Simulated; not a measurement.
A starting guess for Nb₃Sn:

```
CELL_PARAMETERS angstrom
      0.00000     3.54915     3.54915
      3.54915     0.00000     3.54915
      3.54915     3.54915     0.00000
ATOMIC_POSITIONS crystal
  Sn 0.00000 0.00000 0.00000
  Nb 0.50000 0.50000 0.50000
  Nb 0.25000 0.25000 0.25000
  Nb 0.75000 0.75000 0.75000
```

Question: What pressure does PBEsol in a plane-wave PAW code find here?

Answer: -23.0 GPa.

Question: Cell and atoms are relaxed under the start's symmetry. What changes?

Answer: The volume shrinks by 18.4 % and the energy changes by -355 meV/atom; space group Fm-3m. Structure at the end of this first relaxation, on a coarse k-mesh:
```
CELL_PARAMETERS angstrom
      0.00000     3.31600     3.31600
      3.31600     0.00000     3.31600
      3.31600     3.31600     0.00000
ATOMIC_POSITIONS crystal
  Sn 0.00000 0.00000 0.00000
  Nb 0.50000 0.50000 0.50000
  Nb 0.25000 0.25000 0.25000
  Nb 0.75000 0.75000 0.75000
```

A made-up cell: these elements were put on the sites of a structure type; neither database checked (COD, Materials Project) lists it. It is not the phase usual at ambient conditions (space group No. 223). Symmetry was held in the PBEsol relaxation. At this level the phase is mechanically unstable. No spin polarisation was allowed. Scalar-relativistic: spin–orbit coupling is off unless named, which matters more the heavier the elements.

Potentials: the earlier of the program's two PAW sets. The files were generated under PBE; for other functionals the program regenerates the frozen cores, and for LDA and PBEsol the local potential too.
